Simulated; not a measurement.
BAs (zinc blende, F-43m) at seven volumes, the unnamed program at the LDA level (PAW), scaled uniformly. One row is withheld.

| V (Å³/atom) | P (GPa) | gap on the k-mesh (eV) |
|---|---|---|
| 12.055 | 16.76 | 1.02 |
| 12.452 | 10.30 | 1.05 |
| 12.850 | 4.75 | 1.08 |
| 13.247 | -0.01 | 1.10 |
| 13.645 | -4.10 | 1.13 |
| 14.042 | -7.62 | 1.15 |
| 14.439 | ? | ? |

Q: Fit the shown pressures and predict the withheld one.

A: P = (3/2)B₀(x^(7/2) − x^(5/2))[1 + (3/4)(B′ − 4)(x − 1)] with x = (V₀/V)^(2/3). Least squares on the six rows gives V₀ = 13.246 Å³/atom, B₀ = 147 GPa, B′ = 4.04. At V = 14.439, x = 0.9441 and P = -10.65 GPa. The run itself gave -10.63 GPa.

Q: Do the same for the gap.

A: A parabola in y = ln(V/V₀), fitted to the six gaps, gives 1.17 eV at y = 0.0862. The run gave 1.18 eV.

The LDA relaxation kept the symmetry of its start; phonons on a q-mesh show no instability. Scalar-relativistic: spin–orbit coupling is off unless named, which matters more the heavier the elements.

Potentials: the later of the program's two PAW sets.
